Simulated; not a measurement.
LiTaO3:
```
LiTaO3
1.0
    2.56838     1.48286     4.60019
   -2.56838     1.48286     4.60019
    0.00000    -2.96571     4.60019
Li Ta O
2 2 6
Direct
  0.28272   0.28272   0.28272
  0.78272   0.78272   0.78272
  0.99972   0.99972   0.99972
  0.49972   0.49972   0.49972
  0.61569   0.22495   0.86511
  0.22495   0.86511   0.61569
  0.86511   0.61569   0.22495
  0.11569   0.36511   0.72495
  0.72495   0.11569   0.36511
  0.36511   0.72495   0.11569
```

Relaxed with r²SCAN. Special points in fractions of this cell's reciprocal vectors: Γ (0.000, 0.000, 0.000); T (0.500, 0.500, 0.500); H2 (0.764, 0.236, 0.500); H0 (0.500, -0.236, 0.236); L (0.500, 0.000, 0.000); S0 (0.368, -0.368, 0.000); S2 (0.632, 0.000, 0.368); F (0.500, 0.000, 0.500).

Task: List the band energies nearest the valence-band maximum at these points for r²SCAN with spin–orbit coupling (plane waves, PAW).

Result: In eV from the valence-band maximum; about four levels below and three above (degenerate sets whole), none deeper than 8.9 eV; points with the same levels are listed once.

```tsv
k	below	above
Γ	-0.06 -0.06 -0.02 -0.02	4.23 4.23 4.35 4.35
T	-0.29 -0.29 -0.29 -0.29	5.63 5.63 5.63 5.63
H2	-0.34 -0.34 -0.30 -0.30	4.73 4.73 4.95 4.95
L	-0.27 -0.27 -0.25 -0.25	5.00 5.00 5.10 5.10
S0	-0.47 -0.44 -0.17 -0.16	4.39 4.56 4.98
F	-0.46 -0.46 -0.28 -0.28	4.35 4.35 5.01 5.01
```

Space group R3c. The cell was relaxed with r²SCAN under the symmetry of its start; of distortions, only those at the zone centre were tested. The run is not spin-polarised.

Potentials: the later of the program's two PAW sets.
